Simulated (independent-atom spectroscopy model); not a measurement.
Simulated for a thin foil from relativistic binary-encounter-Bethe cross sections with tabulated yields, Coster-Kronig feeding and branching; no absorption or detector response. Only a fixed set of main lines is modelled (Kα, Kβ; from Sc Lℓ, Lη, Lα, Lβ1-4,6,15, Lγ1-3; from Gd Mα and Mβ, which are rough), and Siegbahn partners within 80 eV are merged at their weighted mean. Lines under 0.5 % are left out. Conditions: 120 keV beam, spectrum up to 40 keV.

Q: Every element of the compound shows at least one peak. Which elements are present, and in what ratio?

```
energy (keV)  relative intensity
       0.525                49.6
       1.120                 4.3
       1.155                 1.6
       1.282                93.4
       1.317                39.5
       1.384                 5.5
       2.253                 3.8
       2.382                 1.1
       2.558               100.0
       2.683                36.1
       2.755                 8.3
       2.763                0.68
       2.836                 5.5
       2.965                 2.0
       3.181                 1.4
       4.633                 3.4
       5.146                 1.0
       5.228                84.9
       5.722                37.0
       5.723                 5.6
       5.829                 8.3
       5.893                0.78
       6.090                14.0
       6.604                 6.3
       6.894                 3.3
      10.532                68.0
      11.724                 9.9
      19.150                11.2
      19.279                21.3
      21.649                 5.6
      22.074                0.91
      36.847                 3.2
      37.361                 5.9
```

In this model the signal per atom, relative to the largest, is 0.496 for the peak at 0.525, 0.934 for the peak at 1.282, 1.00 for the peak at 2.558, 0.849 for the peak at 5.228.

A: NdAsRuO. Assignments: 0.525 O Kα1,2, 1.120 As Lℓ, 1.155 As Lη, 1.282 As Lα1,2, 1.317 As Lβ1, 1.384 As Lβ3,4, 2.253 Ru Lℓ, 2.382 Ru Lη, 2.558 Ru Lα1,2, 2.683 Ru Lβ1, 2.755 Ru Lβ3,4, 2.763 Ru Lβ6, 2.836 Ru Lβ2,15, 2.965 Ru Lγ1, 3.181 Ru Lγ2,3, 4.633 Nd Lℓ, 5.146 Nd Lη, 5.228 Nd Lα1,2, 5.722 Nd Lβ1, 5.723 Nd Lβ4, 5.829 Nd Lβ3, 5.893 Nd Lβ6, 6.090 Nd Lβ2,15, 6.604 Nd Lγ1, 6.894 Nd Lγ2,3, 10.532 As Kα1,2, 11.724 As Kβ1,3, 19.150 Ru Kα2, 19.279 Ru Kα1, 21.649 Ru Kβ1,3, 22.074 Ru Kβ2, 36.847 Nd Kα2, 37.361 Nd Kα1. Intensity over signal per atom gives O 49.6/0.496 ≈ 100, As 93.4/0.934 ≈ 100, Ru 100.0/1.00 ≈ 100, Nd 84.9/0.849 ≈ 100, in the ratio 1 : 1 : 1 : 1.
